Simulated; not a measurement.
PtSe₂:
Space group P-3m1 (No. 164); a = 3.743 Å, b = 3.743 Å, c = 4.755 Å, α = 90.00°, β = 90.00°, γ = 120.00°

```tsv
atom	site	symmetry	x	y	z
Pt	1a	-3m.	0.0000	0.0000	0.0000
Se	2d	3m.	0.3333	0.6667	0.2646
```

Relaxed with LDA.

Problem. Decompose the optical modes at the zone centre into irreducible representations, and say which are infrared and Raman allowed.

Solution. Point group -3m: Γ_opt = A1g + A2u + Eg + Eu. Infrared: A2u, Eu. Raman: A1g, Eg.

Problem. Assign frequencies (DFPT, LDA (plane waves, PAW)).

Solution. Eg 163, A1g 208, Eu 218, A2u 219 cm⁻¹.

The LDA relaxation kept the symmetry of its start; of distortions, only those at the zone centre were tested. The run is not spin-polarised. The volume moved by -16 % from the start of the relaxation. A crystal of weakly bound layers computed without a dispersion correction: the cell and the soft elastic constants depend strongly on that. As this level gives no gap, phonon frequencies hold no LO–TO term and depend on the k-mesh and smearing (Fermi–Dirac, 0.1 eV here). Spin–orbit coupling is left out wherever it is not named.

Potentials: the later of the program's two PAW sets.
